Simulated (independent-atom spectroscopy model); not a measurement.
Simulated ion backscattering from a thin film (Rutherford cross sections with L'Ecuyer screening, mean atomic weights, no energy loss or resonances); ideal resolution, and atoms about as light as the ion give no peak. Conditions: 0.3 MeV ¹H ions, scattering angle 120°.

Q: Which composition gives this spectrum?

| energy (keV) | relative intensity |
| --- | --- |
| 193.4 | 0.14 |
| 295.7 | 100.0 |

In this model the signal per atom, relative to the largest, is 0.00139 for the peak at 193.4, 1.00 for the peak at 295.7.

A. Li₈Pb₃
B. LiPb
C. Li₇Pb₂
D. Li₃Pb

A: B. Assignments: 193.4 Li, 295.7 Pb. Intensity over signal per atom gives Li 0.14/0.00139 ≈ 100, Pb 100.0/1.00 ≈ 100, in the ratio 1 : 1.
